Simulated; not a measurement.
W$_{2}$CF$_{2}$:
```yaml
crystal:
  lattice:
    - [2.97925, 0.00000, 0.00000]
    - [-1.48962, 2.58010, 0.00000]
    - [0.00000, 0.00000, 37.00000]
  atoms:
    - { symbol: F, position: [0.00000, 0.00000, 0.42549] }
    - { symbol: W, position: [0.66667, 0.33333, 0.46733] }
    - { symbol: C, position: [0.00000, 0.00000, 0.50000] }
    - { symbol: W, position: [0.33333, 0.66667, 0.53267] }
    - { symbol: F, position: [0.00000, 0.00000, 0.57451] }
```
Free-standing layer in the xy plane with vacuum along z and no interaction between images.

Relaxed with PBE.

**Question.** All from the unnamed program at the PBE level (PAW), unless another level is named. Give the electronic character.

**Answer.** metallic.

**Question.** Predict the work function.

**Answer.** 5.51 eV.

**Question.** Predict the gap with spin–orbit coupling.

**Answer.** none.

Space group P-3m1 (M2XT2 MXene (hcp sites)-type). The layer was typed in or built on a layer type; whether it exists free-standing was not checked. The cell was relaxed with PBE under the symmetry of its start. At this level the flat layer is dynamically unstable (imaginary phonons). The run is not spin-polarised. No Hubbard U is applied. Spin–orbit coupling is left out wherever it is not named.

Potentials: the later of the program's two PAW sets.
